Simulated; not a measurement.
One crystal and one scan (scan of one atom of the cell) at two levels, PBE (plane waves to 420 eV, PAW, scalar-relativistic) and r2SCAN (plane waves to 500 eV, PAW, scalar-relativistic), each from its own relaxed cell, both on a Γ-centred 10×10×10 k-mesh. The cell shown is that of PBE.

Starting cell, hypothetical TaGe2 (fluorite):

```
TaGe2
1.0
    0.00000     3.13693     3.13693
    3.13693     0.00000     3.13693
    3.13693     3.13693     0.00000
Ta Ge
1 2
Direct
  0.00000   0.00000   0.00000
  0.25000   0.25000   0.25000
  0.75000   0.75000   0.75000
```

Scan: atom 1 (Ta, nearest neighbour Ge at 2.717 Å; its periodic images, 4.4 Å or more away, move with it) is displaced along Cartesian z, direction (0.000, 0.000, 1.000) in Cartesian axes, by s. The other atoms stay.

The energy includes the smearing's −TS. Spin-orbit coupling is left out, though Ta is heavy. TaGe2 is run without spin polarisation. TaGe2 was placed on the fluorite prototype; in this space group it isn't among the measured cells at hand, so it is a hypothetical phase, unless it forms under other conditions. TaGe2 was relaxed with its symmetry unable to fall. (PBE) On this mesh the relaxed cell isn't quite at rest: it carries a pressure of -0.1 GPa (compression positive) at the zero of the scan. With partly filled bands, energies and forces of such displacements shift with the k mesh and the smearing. Both scans cover s from -0.810 to 0.810 Å.

ΔE (meV/cell), each from the undisplaced structure of its own level:

```csv
s (Å),PBE,r2SCAN
-0.810,1710,1815
-0.648,1044,1114
-0.486,567,619
-0.324,256,289
-0.162,66,withheld
0.000,0,0
0.162,66,withheld
0.324,256,289
0.486,567,619
0.648,1044,1114
0.810,1710,1815
```

### Question
Estimate the r2SCAN value at 0.162 from the PBE value there and the ratio of the two levels in the two nearest given rows on that side of the minimum.

### Answer
At 0.324 and 0.486 the ratio r2SCAN/PBE averages 1.110, which gives 1.110 × 66 = 73 meV/cell. The calculation gives 76 meV/cell, +15.2 % against PBE.

(A displaced cell: forces are minus the slopes of the energy, force constants its curvatures, and phonons follow from these.)
